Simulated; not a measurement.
# CsYBr3: single run

input.yaml:

```yaml
crystal:
  lattice:
    - [3.850809, 6.669792, 0.0]
    - [-3.850809, 6.669792, 0.0]
    - [0.0, 0.0, 6.417837]
  atoms:
    - { symbol: Br, position: [0.159, 0.159, 0.25] }
    - { symbol: Br, position: [0.841, 0.318, 0.75] }
    - { symbol: Br, position: [0.682, 0.159, 0.25] }
    - { symbol: Br, position: [0.841, 0.841, 0.75] }
    - { symbol: Br, position: [0.159, 0.682, 0.25] }
    - { symbol: Br, position: [0.318, 0.841, 0.75] }
    - { symbol: Cs, position: [0.3333, 0.3334, 0.75] }
    - { symbol: Cs, position: [0.6666, 0.6667, 0.25] }
    - { symbol: "Y", position: [0.0, 0.0, 0.0] }
    - { symbol: "Y", position: [0.0, 0.0, 0.5] }
  symmetry: { tolerance: 0.0003 }
kpoints:
  mp_grid: { grid: [3, 3, 3], shift: [0, 0, 0] }
magnetization:
  spin_polarized: false
scf:
  occupations: { method: fermi_dirac, width: 0.0728 }
  max_iter: 75
hamiltonian:
  pseudopotentials: { kind: paw }
  xc: pbe
basis:
  ecutwfc: 420
  ecutrho_ratio: 1
output:
  forces: true
  stress: true
  eigenvalues: true
```

The command:

```bash
dft run input.yaml --threads 1 --pin off --max-ram 2560MiB --backend cpu --events-out ev --progress --plain --runs-dir out
```

Origin of the cell: a known structure type with other elements, at an estimated volume, so it need not be a known compound.

Output (shortened):

```
SCF iter   1: F=—  HF=-35753.720208 eV  Δρ=7.29e-3  dr2=2.92e-1
SCF iter   2: F=—  HF=-35753.671810 eV  Δρ=3.40e-3  dr2=4.81e-2  defer=1
SCF iter   3: F=—  HF=-35753.664706 eV  Δρ=7.94e-4  dr2=3.39e-3  defer=1
SCF iter   4: F=—  HF=-35753.664521 eV  Δρ=2.24e-4  dr2=3.54e-4  defer=1
SCF iter   5: F=—  HF=-35753.664481 eV  Δρ=8.45e-5  dr2=7.64e-5  defer=1
SCF iter   6: F=—  HF=-35753.666673 eV  Δρ=2.88e-5  dr2=7.45e-6  defer=1
SCF iter   7: F=—  HF=-35753.666674 eV  Δρ=7.42e-6  dr2=2.81e-7  defer=1
SCF iter   8: F=-35753.666674 eV  HF=-35753.666674 eV  Δρ=2.46e-6  dr2=2.60e-8
SCF 1 converged in 8 iterations: F = -35753.666674 eV  dr2 = 2.60e-8
SCF converged after 8 iterations
Free energy (F): -35753.666674 eV
Harris-Foulkes:  -35753.666674 eV  (|F-HF|=1.56e-8)
Internal energy: -35753.627109 eV  (E = F + TS)
E sigma→0 (E₀):  -35753.646892 eV
Entropy (-TS):   -0.039565 eV (-3.956 meV/atom)
[… 23 lines left out …]
  atom   7  Cs     0.000000     0.000000    -0.000000
  atom   8  Cs     0.000000    -0.000000     0.000000
  atom   9  Y      0.000000     0.000000     0.000000
  atom  10  Y      0.000000     0.000000     0.000000
  max |Σ_I F_I| component: 4.44e-16 eV/Å
--- Stress (GPa, compression-positive) ---
        9.067479       0.000000       0.000000
       -0.000000       9.067479       0.000000
        0.000000       0.000000       9.475105
  P = ⅓ Tr σ = 9.2034 GPa (92.034 kbar)
settings of this run that can trade accuracy for cost: basis.ecutrho_ratio < 4. Do not mix this run's numbers with those of runs without the same settings; the input reference describes each key
```

Why shouldn't this run be trusted?

It holds a density cutoff below four times the waves': `basis.ecutrho_ratio` typed as 1. The run converged. Its numbers aren't properties of the system.

Time: 8 s on 1 thread of Arm Neoverse V2 (shared host), peak memory 0.48 GiB, from the program's own first density.
